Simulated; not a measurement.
A starting guess for SiW:

```
CELL_PARAMETERS angstrom
      2.06749    -5.46342     0.00000
      2.06749     5.46342     0.00000
      0.00000     0.00000     4.07445
ATOMIC_POSITIONS crystal
  Si 0.56400 0.43600 0.75000
  Si 0.43600 0.56400 0.25000
  W  0.85475 0.14525 0.75000
  W  0.14525 0.85475 0.25000
```

What pressure and largest force component does PBE in a plane-wave PAW code find here?

-35.4 GPa and 1.35 eV/Å.

Cell and atoms are relaxed under the start's symmetry. What changes?

The volume shrinks by 37.4 % and the energy changes by -1975 meV/atom; space group Cmcm. Structure at the end of this first relaxation, on a coarse k-mesh:
```
CELL_PARAMETERS angstrom
      1.53991    -4.45383     0.00000
      1.53991     4.45383     0.00000
      0.00000     0.00000     4.19905
ATOMIC_POSITIONS crystal
  Si 0.58606 0.41394 0.75000
  Si 0.41394 0.58606 0.25000
  W  0.86234 0.13766 0.75000
  W  0.13766 0.86234 0.25000
```

A made-up cell: these elements were put on the sites of a structure type; neither database checked (COD, Materials Project) lists it. Its standing as an ambient phase is unchecked. The cell was relaxed with PBE under the symmetry of its start; whether a distortion lowers the energy is not shown. No spin polarisation was allowed. Scalar-relativistic: spin–orbit coupling is off unless named, which matters more the heavier the elements.

Potentials: the later of the program's two PAW sets.
